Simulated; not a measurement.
Cs2TlAsI6 in space group Fm-3m (No. 225; Cs on 8c, Tl on 4b, As on 4a, I on 24e) at seven volumes, PBEsol in a plane-wave PAW code, atoms relaxed in a fixed cubic cell at each. One row is withheld.

```tsv
V (Å³/atom)	P (GPa)	gap on the k-mesh (eV)
39.845	2.02	0.14
41.158	1.21	0.30
42.472	0.54	0.46
43.785	0.00	0.61
45.099	-0.44	0.75
46.413	-0.79	0.89
47.726	?	?
```

**Question.** Fit the shown pressures and predict the withheld one.

**Answer.** P = (3/2)B₀(x^(7/2) − x^(5/2))[1 + (3/4)(B′ − 4)(x − 1)] with x = (V₀/V)^(2/3). Least squares on the six rows gives V₀ = 43.788 Å³/atom, B₀ = 16.2 GPa, B′ = 5.97. At V = 47.726, x = 0.9442 and P = -1.08 GPa. The run itself gave -1.07 GPa.

**Question.** Do the same for the gap.

**Answer.** A parabola in y = ln(V/V₀) gives E_g = 0.61 + (4.9)y + (-1)y² eV; at y = 0.0861 that is 1.02 eV. The run gave 1.02 eV.

The workflow started from a Materials Project entry (that database holds measured and hypothetical structures alike); the Crystallography Open Database copy checked does not list it. Whether it is the stable phase at ambient conditions was not checked. Symmetry was held in the PBEsol relaxation; whether a distortion lowers the energy is not shown. Spin–orbit coupling is left out wherever it is not named.

Potentials: the later of the program's two PAW sets.
